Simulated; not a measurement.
Input:

FeLi4Nb6O18:
```
FeLi4Nb6O18
1.0
    5.16689     0.00000     0.00000
   -2.58345     4.47466     0.00000
    0.00000     0.00000    13.88353
Fe Li Nb O
1 4 6 18
Direct
  0.00000   0.00000   0.21007
  0.66667   0.33333   0.55795
  0.33333   0.66667   0.38922
  0.33333   0.66667   0.88250
  0.00000   0.00000   0.72203
  0.33333   0.66667   0.16487
  0.66667   0.33333   0.33953
  0.00000   0.00000   0.50347
  0.33333   0.66667   0.66882
  0.66667   0.33333   0.83621
  0.00000   0.00000   0.99426
  0.05255   0.73409   0.10511
  0.68154   0.94745   0.10511
  0.00792   0.36908   0.27268
  0.26591   0.31846   0.10511
  0.36116   0.99208   0.27268
  0.63092   0.63884   0.27268
  0.70382   0.04683   0.43726
  0.34301   0.29618   0.43726
  0.67609   0.71426   0.60250
  0.95317   0.65699   0.43726
  0.03817   0.32391   0.60250
  0.28574   0.96183   0.60250
  0.37453   0.38192   0.76779
  0.00739   0.62547   0.76779
  0.33350   0.03468   0.93047
  0.61808   0.99261   0.76779
  0.70118   0.66650   0.93047
  0.96532   0.29882   0.93047
```
The run is spin-polarised, in the one order tried: ferromagnetic.

This is the r²SCAN-relaxed structure.

### Question
All from r²SCAN in a plane-wave PAW code, unless another level is named. Give the Bader charges.

### Answer
Fe +1.53, Li +0.91, Nb +2.81 to +2.90, O -1.27 to -1.18 e.

Space group P3. The start of the workflow was typed in or built on a structure type; neither database checked (COD, Materials Project) lists it. Whether it is the stable phase at ambient conditions was not checked. Symmetry was held in the r²SCAN relaxation; its stability against distortions is not shown here. The final state is ferromagnetic, the only order run, not a proven ground state. Other orbital occupations within this spin state were not tried. No Hubbard U is applied.

Potentials: the later of the program's two PAW sets.
